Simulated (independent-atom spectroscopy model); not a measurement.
# La₂O₃: photoelectron survey

Material: La₂O₃, density 6.51 g/cm³ (nominal value). Simulated survey. Each area is atoms × Dirac-Hartree-Slater cross section × dipole angular factor (unpolarised light) × TPP-2M mean free path, with flat transmission and tabulated elemental binding energies, so there are no chemical shifts. The TPP-2M gap parameter is 5.5 eV. At this photon energy non-dipole terms are ignored and TPP-2M is extrapolated. Listed are full shells bound by more than 14 eV, with kinetic energy above 150 eV and area above 1 % of the strongest (a doublet is listed only if both partners pass the cuts on binding and kinetic energy, and then whole if its stronger partner passes 1 %); Auger lines and the 2s levels of N, O and F are left out, and shallow levels are bands in real solids.

Input settings:

```yaml
task: "xps"
elements: ["La", "O"]
counts: [2, 3]
density: 6.51   # g/cm^3
photon_energy: 9251.7   # eV
source_analyser_angle: 45   # deg
valence_electrons: 36
tpp_gap_parameter: 5.5   # eV
```

Conditions: photon energy 9251.7 eV, 45° between source and analyser.

| binding energy (eV) | assignment | relative intensity |
| --- | --- | --- |
| 16.8 | La 5p3/2 | 1.1 |
| 19.3 | La 5p1/2 | 0.66 |
| 102.5 | La 4d5/2 | 2.2 |
| 105.3 | La 4d3/2 | 1.6 |
| 196.0 | La 4p3/2 | 6.9 |
| 205.8 | La 4p1/2 | 4.1 |
| 274.7 | La 4s | 4.9 |
| 532.0 | O 1s | 2.4 |
| 836.0 | La 3d5/2 | 10.9 |
| 853.0 | La 3d3/2 | 7.9 |
| 1128.0 | La 3p3/2 | 30.2 |
| 1209.0 | La 3p1/2 | 17.8 |
| 1362.0 | La 3s | 18.5 |
| 5483.0 | La 2p3/2 | 100.0 |
| 5891.0 | La 2p1/2 | 54.8 |
| 6266.0 | La 2s | 37.5 |

Q: How do the shares of the listed intensity compare with the atomic fractions?

A: La: 99.2 % of the intensity, 40.0 % of the atoms; O: 0.8 % of the intensity, 60.0 % of the atoms. Subshell cross sections and mean free paths differ from peak to peak.
